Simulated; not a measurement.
Competing defect configurations in corundum Al2O3, charge 0

Calculated with an electronic-structure code (density functional theory, PAW, plane waves); no spin–orbit coupling unless a column names it. Supercell Al46O72Sb2, charge 0, a = 9.548 Å, b = 9.548 Å, c = 13.014 Å, α = 90.00°, β = 90.00°, γ = 120.00°, the single k point (¼, ¼, ¼) without its symmetry partners. All starts hold the same atoms, so total energies compare directly. Each was relaxed with PBEsol in a fixed cell; other functionals are single points on PBEsol atoms.

Starts (places in fractions of the cell):
- start 1: Sb started on an Al site and Sb started on an Al site, 2.66 Å apart on the ideal sites at (0.500, 0.500, 0.352; 0.500, 0.500, 0.148)
- start 2: Sb started on an Al site and Sb started on an Al site, 3.23 Å apart on the ideal sites at (0.500, 0.500, 0.352; 0.333, 0.167, 0.481)
- start 3: Sb started on an Al site and Sb started on an Al site, 2.80 Å apart on the ideal sites at (0.500, 0.500, 0.352; 0.167, 0.333, 0.315)
- start 4: Sb started on an Al site and Sb started on an Al site, 8.16 Å apart on the ideal sites at (0.500, 0.500, 0.352; 0.167, 0.833, 0.815)

Question: Which start is likely to end lowest, and by about how much?

Answer: PBEsol: start 1, by 0.16 eV over the next; HSE06: start 1, by 0.18 eV over the next.

| start | PBEsol energy above the lowest (eV) | HSE06 energy above the lowest (eV) | moment (μB; PBEsol, HSE06) | nearest atoms at the end (Å) |
| --- | --- | --- | --- | --- |
| start 1 | 0.00 | 0.00 | 0 (no spin) | O 2.11, O 2.11, O 2.11, O 2.26 |
| start 2 | 0.38 | 0.36 | 0 (no spin) | O 2.07, O 2.09, O 2.15, O 2.23 |
| start 3 | 0.16 | 0.18 | 0 (no spin) | O 2.08, O 2.10, O 2.14, O 2.26 |
| start 4 | 0.27 | 0.30 | 0 (no spin) | O 2.10, O 2.10, O 2.10, O 2.26 |

The functionals agree on the lowest. By HSE06 the Boltzmann weight of the second against the lowest is about 0.1 at 1000 K, before site counts and vibrations. By HSE06, against the pair started farthest apart (start 4), the nearest (start 1) lies 0.30 eV lower; the far pair isn't yet free of its partner and images.

Nearest atoms count from the first placed atom, else from the first vacant site. Each end is a point of small forces, not tested as a minimum, and a lower structure may exist that no start reached.

Wall times with 120 atoms in the input: PBEsol relaxation (4 runs), 31 to 40 s each; HSE06 single point (4 runs), 72 to 92 s each. They ran on one NVIDIA H100 GPU, with 2 threads of AMD EPYC 7R13. Launch command of the longest: `dft run in.yaml --threads 2 --pin off --max-ram 30400MiB --runs-dir r --events-out ev --progress --plain --backend cuda --devices 0, --max-vram 18GiB`. Each time covers all that its run computed. The hosts were shared, and the program was a development build.
